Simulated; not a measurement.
## FrF in the CsCl-type structure

The computed numbers are results of PBE, scalar-relativistic (no spin polarisation) in a plane-wave PAW code at 600 eV, 10×10×10 k-mesh, Gaussian smearing of 0.05 eV. The datasets are the program's generated set soft_2.

```xyz
2
Lattice="3.8152 0.0000 0.0000 0.0000 3.8152 0.0000 0.0000 0.0000 3.8152" Properties=species:S:1:pos:R:3 pbc="T T T"
Fr    0.0000    0.0000    0.0000
F     1.9076    1.9076    1.9076
```

The cell came from substitution into a structure type; whether the compound takes it is for experiment to say.

The cell is relaxed to zero pressure at this level.

Elastic constants come from the stress of slightly strained cells with relaxed atoms, in GPa, Voigt order xx, yy, zz, yz, xz, xy in the Cartesian frame of the vectors above.

```
64.3  1.7  1.7  0.0  0.0  0.0
 1.7 64.3  1.7  0.0  0.0  0.0
 1.7  1.7 64.3  0.0  0.0  0.0
 0.0  0.0  0.0 -1.3  0.0  0.0
 0.0  0.0  0.0  0.0 -1.3  0.0
 0.0  0.0  0.0  0.0  0.0 -1.3
```

Task: Is the crystal mechanically stable, and what are its polycrystalline moduli?

Result: Unstable: the tensor has an eigenvalue of -1.3 GPa, so some strain lowers the energy and averaged moduli mean nothing. This holds for the static lattice at 0 K; thermal motion can hold such a phase at higher temperature.

 Spin–orbit coupling, which matters for such heavy elements, is left out.

Wall times with 2 atoms in the input: PBE single point, 45 s; PBE elastic-constant run, 68 s. They ran on 2 threads (processor not recorded). Each time covers all that its run computed. The program was a development build.
